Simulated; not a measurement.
**CsSnBr3, first-principles data**

CsSnBr₃:
Space group Pm-3m (No. 221); a = b = c = 5.8719 Å, α = β = γ = 90.00°

```csv
atom,site,symmetry,x,y,z
Cs,1a,m-3m,0.0000,0.0000,0.0000
Sn,1b,m-3m,0.5000,0.5000,0.5000
Br,3c,4/mm.m,0.0000,0.5000,0.5000
```

Space group Pm-3m (No. 221), cubic perovskite; conventional cell a = b = c = 5.872 Å, α = β = γ = 90.00°.

Method: DFT-HSE06 with PAW potentials. Structure relaxed to zero pressure with the same functional. Other levels are named where they apply.

### Cell and energy

```yaml
volume_per_atom: 40.49 Å³
density: 4.03 g/cm³
```

### Electronic structure

```yaml
band_gap: 1.03 eV (direct)
valence_band_maximum: at R
conduction_band_minimum: at R
```

### Mechanics

```yaml
Bulk modulus (Birch–Murnaghan fit): 20.7 GPa
Pressure derivative B′: 4.6
```

### Charges

```yaml
bader_charges: Cs +0.90, Sn +1.24, Br -0.71 e
```

The cell was relaxed with HSE06 under the symmetry of its start. The volume moved by 18 % from the start of the relaxation. The hybrid was solved on a coarse mesh, the path and, where they were found, the r²SCAN edge points; its band edges are the extreme levels among these. Scalar-relativistic: spin–orbit coupling is off unless named, which matters more the heavier the elements.

Potentials: the later of the program's two PAW sets.
